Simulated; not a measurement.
GeSe (GeS type, space group Pnma)

```
CELL_PARAMETERS angstrom
     10.96653     0.00000     0.00000
      0.00000     3.79805     0.00000
      0.00000     0.00000     4.54632
ATOMIC_POSITIONS crystal
  Ge 0.12446 0.25000 0.11589
  Ge 0.37554 0.75000 0.61589
  Ge 0.87554 0.75000 0.88411
  Ge 0.62446 0.25000 0.38411
  Se 0.85174 0.25000 0.51083
  Se 0.64826 0.75000 0.01083
  Se 0.14826 0.75000 0.48917
  Se 0.35174 0.25000 0.98917
```

E(V) scan at fixed shape, V₀ the volume above. The atoms relax within the cell's symmetry.

Method: r2SCAN+rVV10 (plane waves to 500 eV, PAW, scalar-relativistic). k mesh 3×9×7 (Γ-centred), Fermi-Dirac smearing 0.05 eV. Stress and pressure are positive under compression. GeSe was relaxed with its symmetry unable to fall.

At one point of the scan the stress tensor (GPa) is:

```
  -0.87     0.00     0.00
   0.00    -1.85     0.00
   0.00     0.00    -1.10
```

Which point is it?
(A) V/V₀ = 1.045
(B) V/V₀ = 1.015
(C) V/V₀ = 1.060
(D) V/V₀ = 1.030

A, V/V₀ = 1.045

(Under strain, the slope of the energy per volume gives the stress and its curvature an elastic modulus.)
